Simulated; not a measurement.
# Trial inputs on RbBa3

The reference input for the program (plane-wave DFT with PAW):

```yaml
crystal:
  lattice:
    - [0.0, 5.181155, 5.181155]
    - [5.181155, 0.0, 5.181155]
    - [5.181155, 5.181155, 0.0]
  atoms:
    - { symbol: Rb, position: [0.0, 0.0, 0.0] }
    - { symbol: Ba, position: [0.25, 0.25, 0.25] }
    - { symbol: Ba, position: [0.75, 0.75, 0.75] }
    - { symbol: Ba, position: [0.5, 0.5, 0.5] }
basis:
  ecutwfc: 420
kpoints:
  mp_grid: { grid: [4, 4, 4] }
hamiltonian:
  xc: pbe
scf:
  occupations: { method: gaussian, width: 0.1 }
output:
  forces: true
  stress: true
  eigenvalues: true
```

Command:

```bash
dft run input.yaml --threads 1 --pin off --max-ram 1331MiB --backend cpu --events-out ev --progress --plain --runs-dir out
```

The run converges in 7 SCF iterations on 8 irreducible k-points: pressure 0.08 GPa, no gap.

Settings here are deliberately varied, not converged. Each trial's input is given as a difference from the reference's; energies are extrapolated to zero smearing where there is one, and pressure is positive in compression. Charged cells sit in a uniform background, and their pressures hang on that convention.

Trial 1:

```diff
 kpoints:
-  mp_grid: { grid: [4, 4, 4] }
+  mp_grid: { grid: [1, 1, 1], shift: [0.5, 0.5, 0.5] }
```

How does this run end?

The run converges in 9 SCF iterations on 1 irreducible k-point: energy 232 meV per atom above the reference, pressure 0.69 GPa, largest force 0.104 eV/Å, no gap.

Trial 2 (volume scaled):

```diff
 crystal:
   lattice:
-    - [0.0, 5.181155, 5.181155]
-    - [5.181155, 0.0, 5.181155]
-    - [5.181155, 5.181155, 0.0]
+    - [0.0, 5.3645616978, 5.3645616978]
+    - [5.3645616978, 0.0, 5.3645616978]
+    - [5.3645616978, 5.3645616978, 0.0]
```

What does the program give?

The run converges in 7 SCF iterations on 8 irreducible k-points: energy 10.0 meV per atom above the reference, pressure -0.53 GPa, no gap.

Trial 3:

```diff
 basis:
-  ecutwfc: 420
+  ecutwfc: "13 Ha"
 kpoints:
-  mp_grid: { grid: [4, 4, 4] }
+  mp_grid: { grid: [1, 1, 1] }
 scf:
+  self_checks: high
```

What happens?

The run converges in 9 SCF iterations on 1 irreducible k-point: energy 106 meV per atom below the reference, pressure -3.49 GPa, no gap. It warns that the cutoff lies under the recommended one, 420 eV for these potentials.

Trial 4:

```diff
+total_charge: 0.25
 basis:
-  ecutwfc: 420
+  ecutwfc: 440
 kpoints:
-  mp_grid: { grid: [4, 4, 4] }
+  mp_grid: { grid: [1, 1, 1] }
```

What happens?

The run converges in 8 SCF iterations on 1 irreducible k-point: pressure -3.13 GPa (with the neutralising background of the charged cell), no gap.

Trial 5:

```diff
 basis:
-  ecutwfc: 420
+  ecutwfc: 280
 kpoints:
-  mp_grid: { grid: [4, 4, 4] }
+  mp_grid: { kspacing: 0.78 }
 hamiltonian:
-  xc: pbe
+  xc: pbesol
+  dispersion: d3bj
 scf:
-  occupations: { method: gaussian, width: 0.1 }
+  occupations: { method: fermi_dirac, width: 0.048 }
+  max_iter: 80
+  convergence: { dr2_threshold: "1e-10 eV" }
```

What happens?

The run converges in 9 SCF iterations on 3 irreducible k-points: pressure -1.28 GPa, no gap. It warns that the cutoff lies under the recommended one, 420 eV for these potentials.

Trial 6:

```diff
 basis:
-  ecutwfc: 420
+  ecutwfc: 260
 hamiltonian:
+  dispersion: d3bjatm
 scf:
+  convergence: { dr2_threshold: "1e-13 eV" }
```

How does this run end?

The run converges in 12 SCF iterations on 8 irreducible k-points: pressure -0.27 GPa, no gap. It warns that the cutoff lies under the recommended one, 420 eV for these potentials.

Trial 7:

```diff
 hamiltonian:
-  xc: pbe
+  xc: revpbe
```

How does this run end?

The run converges in 7 SCF iterations on 8 irreducible k-points: pressure 0.51 GPa, no gap.

Trial 8:

```diff
 basis:
-  ecutwfc: 420
+  ecutwfc: "17 Ha"
 kpoints:
-  mp_grid: { grid: [4, 4, 4] }
+  mp_grid: { grid: [1, 1, 1] }
```

What happens?

The run converges in 9 SCF iterations on 1 irreducible k-point: energy 107 meV per atom below the reference, pressure -3.48 GPa, no gap.

Wall-clock times with 4 atoms in the input: PBEsol+D3(BJ) single point, 3.8 s; PBE single point (6 runs), 3 to 11 s each; PBE+D3(BJ)+ATM single point, 5.8 s; revPBE single point, 9.9 s. They ran on one thread (processor not recorded). The times give a sense of scale, and aren't a controlled comparison. The program was a development build.
